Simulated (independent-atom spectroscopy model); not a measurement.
ZrCrCuSe₄: X-ray fluorescence

Material: ZrCrCuSe₄, density 5.578 g/cm³ (from a DFT-relaxed cell). Calculated with the Sherman equation for a thick sample under monochromatic light: primary fluorescence only, ideal detector. Only a fixed set of main lines is modelled (Kα, Kβ; from Sc Lℓ, Lη, Lα, Lβ1-4,6,15, Lγ1-3; from Gd Mα and Mβ, which are rough), and Siegbahn partners within 80 eV are merged at their weighted mean. Lines under 1 keV or 0.3 % are left out.

Conditions: 17.479 keV photons, incidence 60°, take-off 40° from the surface.

```
energy (keV)  assignment  relative intensity  depth (μm)
       5.412    Cr Kα1,2                 1.3         4.2
       8.041    Cu Kα1,2                 7.7         8.1
       8.905    Cu Kβ1,3                 1.3         9.8
      11.208    Se Kα1,2               100.0          12
      12.494    Se Kβ1,3                17.7          14
      12.652      Se Kβ2                0.99          14
```

The depth is the 1/e sampling depth of each line in this geometry.

No peak is listed for Zr: its lines are not excited, lie outside the range or fall under the cut.
